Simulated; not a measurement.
LiGaO2 (R-3m), relaxed and computed with several functionals (plane waves, PAW).

```tsv
functional	a (Å)	c (Å)	V (Å³/atom)	gap (eV)	B₀ by P(V) fit (GPa)
HSE06	2.906	14.421	8.79	5.96	135
r²SCAN	?	?	?	?	?
PBE	2.946	14.624	9.16	3.77	120
```

Q: Complete the blanks.

A: 
- r²SCAN, a (Å): 2.908
- r²SCAN, c (Å): 14.407
- r²SCAN, V (Å³/atom): 8.79
- r²SCAN, gap (eV): 4.88
- r²SCAN, B₀ by P(V) fit (GPa): 135

Standing as an ambient phase not checked: LiGaO2, R-3m (Ga on 3a, Li on 3b, O on 6c). All cells were relaxed under the symmetry of their starts (and spin orders); stability against distortions was not tested throughout. Spin–orbit coupling is left out wherever it is not named.

Potentials: the later of the program's two PAW sets.

The program is a plane-wave DFT code.
